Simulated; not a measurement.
The cell whose phonons are given is a generated cell of ZnSnN2: the first start was made by placing the elements on the sites of a structure type, and the end was not matched to a known phase here, so it may be hypothetical.

Phonons of a relaxed structure of ZnSnN2 by density-functional perturbation theory (low response-accuracy setting, no LO–TO term) at Γ and zone-boundary points with q components 0 or ½ of the primitive reciprocal vectors. The numbers are results of PBE (plane waves to 420 eV, PAW, scalar-relativistic), not measurements. Γ-centred k-mesh 12×12×16, Fermi–Dirac smearing 0.05 eV. The values are rounded to 5 cm⁻¹; in metals and narrow-gap cells they move by 10 % and more with mesh and smearing.

```yaml
crystal:
  lattice:
    - [4.15325, 0.00000, 0.00000]
    - [0.00000, 4.15325, 0.00000]
    - [0.00000, 0.00000, 3.14598]
  atoms:
    - { symbol: Zn, position: [0.50000, 0.50000, 0.50000] }
    - { symbol: Sn, position: [0.00000, 0.00000, 0.00000] }
    - { symbol: N, position: [0.00000, 0.50000, 0.00000] }
    - { symbol: N, position: [0.50000, 0.00000, 0.00000] }
```

Space group P4/mmm (No. 123), AFLOW prototype ABC2_tP4_123_d_a_f (as in CaCuO2).

### Question
Are there soft modes? Where, and how strong?

### Answer
It is dynamically unstable: imaginary modes at Γ (420i cm⁻¹), X (½, 0, 0) (340i cm⁻¹), M (½, ½, 0) (490i cm⁻¹), Z (0, 0, ½) (400i cm⁻¹).

### Question
Give the phonon wavenumbers.

### Answer
```csv
q,wavenumbers (cm⁻¹; i marks imaginary)
Γ,"420i, 255i (×3), 0 (×3), 25, 155 (×2), 705 (×2)"
"X (½, 0, 0)","340i, 315i, 230i, 205i, 65i, 25, 65, 115, 145, 220, 605, 705"
"M (½, ½, 0)","490i, 355i (×2), 85i, 15 (×2), 55, 220 (×2), 280, 415, 705"
"Z (0, 0, ½)","400i (×2), 165i, 15i (×2), 40, 85 (×3), 230, 680 (×2)"
```

### Question
The atoms are displaced along the most unstable mode at M (½, ½, 0) (largest move 0.15 Å) and cell and atoms are relaxed. What results?

### Answer
The pattern moves Zn by 0.00, Sn by 0.00, N by 1.00 (largest amplitude of each element, relative to the largest of all) and lowers the symmetry to P4/mbm (No. 127) in a cell of 8 atoms. On relaxation it does not go back: it reaches P4/mbm (No. 127), 0.42 eV/atom below the parent; volume -0.4 %.

Space group P4/mbm (No. 127); a = b = 5.881 Å, c = 3.127 Å, α = β = γ = 90.00°

```json
[
 {"atom": "Zn", "site": "2c", "symmetry": "m.mm", "x": "0.0000", "y": "0.5000", "z": "0.5000"},
 {"atom": "Sn", "site": "2a", "symmetry": "4/m..", "x": "0.0000", "y": "0.0000", "z": "0.0000"},
 {"atom": "N", "site": "4g", "symmetry": "m.2m", "x": "0.1606", "y": "0.3394", "z": "0.0000"}
]
```

### Question
The atoms are displaced along the most unstable mode at Γ (largest move 0.15 Å) and cell and atoms are relaxed. What results?

### Answer
The pattern moves Zn by 0.00, Sn by 0.00, N by 1.00 (largest amplitude of each element, relative to the largest of all) and lowers the symmetry to P-4m2 (No. 115) in a cell of 4 atoms. On relaxation it does not go back: it reaches P-4m2 (No. 115), 1.06 eV/atom below the parent; volume +2.3 %.

```cif
data_N2SnZn
_chemical_formula_sum 'Zn1 Sn1 N2'
_space_group_name_H-M_alt 'P-4m2'
_space_group_IT_number 115
_space_group_name_Hall 'P -4 -2'
_cell_length_a 3.41394
_cell_length_b 3.41394
_cell_length_c 4.76297
_cell_angle_alpha 90.000
_cell_angle_beta 90.000
_cell_angle_gamma 90.000
loop_
_atom_site_label
_atom_site_type_symbol
_atom_site_symmetry_multiplicity
_atom_site_Wyckoff_symbol
_atom_site_fract_x
_atom_site_fract_y
_atom_site_fract_z
_atom_site_occupancy
Zn1 Zn 1 c 0.50000 0.50000 0.50000 1
Sn1 Sn 1 a 0.00000 0.00000 0.00000 1
N1 N 2 g 0.00000 0.50000 0.25573 1
```

No spin polarisation in the result.
